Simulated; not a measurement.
SrRuO₃ (cubic perovskite, Pm-3m) under volume change, PBE (plane waves, PAW), scaled uniformly.

```tsv
V (Å³/atom)	E − E(relaxed) (meV/atom)	P (GPa)
11.319	62.6	19.54
11.692	26.2	12.00
12.065	6.0	5.43
12.438	0.0	-0.01
12.811	4.7	-3.37
13.184	17.2	-7.33
13.557	38.5	-10.81
```

Q: What does a third-order Birch–Murnaghan fit give for V₀, B₀ and B′?

A: V₀ = 12.47 Å³/atom, B₀ = 156 GPa, B′ = 5.2.

The first step of the workflow began from a Materials Project structure, measured or hypothetical; the Crystallography Open Database copy checked does not list it. COD files the formula under space group No. 62, so this cell is another polymorph or a model. Whether it is the stable phase at ambient conditions was not checked. Symmetry was held in the PBE relaxation; whether a distortion lowers the energy is not shown. The final state is ferromagnetic, chosen from 4 collinear starts compared on coarse meshes (ties went to the first, and starts can fall back to one state), not a proven ground state. No Hubbard U is applied.

Potentials: the later of the program's two PAW sets.
